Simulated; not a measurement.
C:
```xyz
6
Lattice="2.5822 0.0000 0.0000 0.0000 2.5822 0.0000 0.0000 0.0000 5.9690" Properties=species:S:1:pos:R:3 pbc="T T T"
C      0.0000     0.0000     4.4767
C      0.0000     0.0000     1.4922
C      1.2911     0.0000     5.2999
C      1.2911     0.0000     0.6690
C      0.0000     1.2911     2.3155
C      0.0000     1.2911     3.6535
```

Relaxed with PBEsol. Special points in fractions of this cell's reciprocal vectors: Γ (0.000, 0.000, 0.000); X (0.000, 0.500, 0.000); M (0.500, 0.500, 0.000); Z (0.000, 0.000, 0.500); R (0.000, 0.500, 0.500); A (0.500, 0.500, 0.500).

Problem. List the band energies nearest the Fermi level at these points for PBEsol in a plane-wave PAW code.

Solution. In eV from the Fermi level; about four levels below and three above (degenerate sets whole), none deeper than 8.9 eV; points with the same levels are listed once.

| k | below | above |
|---|---|---|
| Γ | -4.52 -4.52 -2.76 -0.55 -0.55 | 3.21 4.18 5.45 |
| X | -5.35 -4.04 -3.34 -0.19 | 1.11 5.27 6.43 |
| M | -7.10 -4.99 -4.07 -2.57 | 4.22 6.41 6.41 |
| Z | -5.20 -5.20 -4.74 -4.74 | 0.84 0.84 3.57 3.57 |
| R | -5.26 -3.67 -3.40 -0.19 | 2.17 5.24 6.66 |
| A | -7.18 -7.18 -6.18 -6.18 | 1.01 1.01 5.14 5.14 |

Space group P4_2/mmc. The start of the workflow was typed in or built on a structure type; neither database checked (COD, Materials Project) lists it. It is not the phase usual at ambient conditions (space group No. 194, 227). The PBEsol relaxation kept the symmetry of its start; of distortions, only those at the zone centre were tested.

Potentials: the earlier of the program's two PAW sets. The files were generated under PBE; for other functionals the program regenerates the frozen cores, and for LDA and PBEsol the local potential too.
